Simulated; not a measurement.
A starting guess for Bi:

```yaml
crystal:
  lattice:
    - [2.27160, 1.31151, 3.96008]
    - [-2.27160, 1.31151, 3.96008]
    - [0.00000, -2.62302, 3.96008]
  atoms:
    - { symbol: Bi, position: [0.23700, 0.23700, 0.23700] }
    - { symbol: Bi, position: [0.76300, 0.76300, 0.76300] }
```

Problem. What pressure and largest force component does the unnamed program at the r²SCAN level (PAW) find here?

Solution. 0.1 GPa and 0.32 eV/Å.

Problem. Cell and atoms are relaxed under the start's symmetry. What changes?

Solution. The volume grows by 3.6 % and the energy changes by -11 meV/atom; space group R-3m. Structure at the end of this first relaxation, on a coarse k-mesh:
```yaml
crystal:
  lattice:
    - [2.26800, 1.30943, 4.11383]
    - [-2.26800, 1.30943, 4.11383]
    - [0.00000, -2.61886, 4.11383]
  atoms:
    - { symbol: Bi, position: [0.23170, 0.23170, 0.23170] }
    - { symbol: Bi, position: [0.76830, 0.76830, 0.76830] }
```

The cell was relaxed with r²SCAN under the symmetry of its start. Scalar-relativistic: spin–orbit coupling is off unless named, which matters more the heavier the elements.

Potentials: the later of the program's two PAW sets.
